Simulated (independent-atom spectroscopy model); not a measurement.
**X-ray reflectivity of SrTiO₃ / Si**

Model calculation of the specular X-ray reflectivity by Parratt recursion with Névot-Croce roughness and Henke factors; no beam divergence or background; θ is the grazing angle of incidence, not 2θ. Photon energy 8047.8 eV; layers from the top.

| layer | density (g/cm³) | thickness (nm) | roughness of its top (nm) |
| --- | --- | --- | --- |
| SrTiO₃ | 4.78 | 42.3 | 0.95 |
| Si | 2.33 | substrate | 0.19 |

```tsv
θ (°)	log₁₀ R
0.07	-0.01
0.09	-0.01
0.11	-0.02
0.13	-0.02
0.15	-0.02
0.17	-0.03
0.19	-0.03
0.21	-0.04
0.23	-0.05
0.25	-0.06
0.27	-0.08
0.29	-0.13
0.31	-0.38
0.33	-0.73
0.35	-0.86
0.37	-1.55
0.39	-1.17
0.41	-1.29
0.43	-1.97
0.45	-1.85
0.47	-1.59
0.49	-1.80
0.51	-2.49
0.53	-2.33
0.55	-1.99
0.57	-2.09
0.59	-2.63
0.61	-3.04
0.63	-2.45
0.65	-2.34
0.67	-2.62
0.69	-3.44
0.71	-3.15
0.73	-2.70
0.75	-2.70
0.77	-3.10
0.79	-4.20
0.81	-3.33
0.83	-2.97
0.85	-3.04
```

The reflectivity stays below one half from 0.31° on. Away from its ends the grid shows 6 minima deeper than 0.02 in log₁₀ R, and log₁₀ R is -3.0 at 0.85°.
